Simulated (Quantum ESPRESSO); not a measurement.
Electric field gradients in PbF$_{2}$

```yaml
crystal:
  lattice:
    - [6.02406, 0.00000, 0.00000]
    - [0.00000, 3.00205, 3.01128]
    - [0.00000, -3.00205, 3.01128]
  atoms:
    - { symbol: Pb, position: [0.50000, 0.97748, 0.97748] }
    - { symbol: Pb, position: [0.00000, 0.47748, 0.47748] }
    - { symbol: F, position: [0.76477, 0.97361, 0.45867] }
    - { symbol: F, position: [0.23523, 0.45867, 0.97361] }
    - { symbol: F, position: [0.73523, 0.47361, 0.95867] }
    - { symbol: F, position: [0.26477, 0.95867, 0.47361] }
```
The geometry is a computed Materials Project entry, not a measured one. It is PbF2 in Aea2; whether this form has been observed was not checked. Stability against distortions was not tested.

Principal values are ordered |Vxx| ≤ |Vyy| ≤ |Vzz|, η = (Vxx − Vyy)/Vzz, and C_Q = eQVzz/h is given by its size. Cores are frozen. Against all-electron runs on small test molecules, this scheme's |Vzz| missed by −6 to +4 % (−29 % in KF) on F. Pb had no test against all-electron runs. Spin–orbit coupling is left out, a limit on Pb. The structure is static (0 K, no zero-point motion).

Q: What do the calculations give at each independent site (field gradients by PBE PAW (JTH datasets; density from pw.x of a modified build of Quantum ESPRESSO, gradients reconstructed from it by a script), 22.5 Ha, k-mesh 4×5×5 through Γ)?

A: 
| site | site symmetry | Vzz (a.u.) | η_Q | ∣C_Q∣ (MHz) |
|---|---|---|---|---|
| Pb (atoms 1, 2) | 2 | 0.183 | 0.79 | – |
| F (atoms 3, 4, 5, 6) | 1 | -0.103 | 0.55 | – |
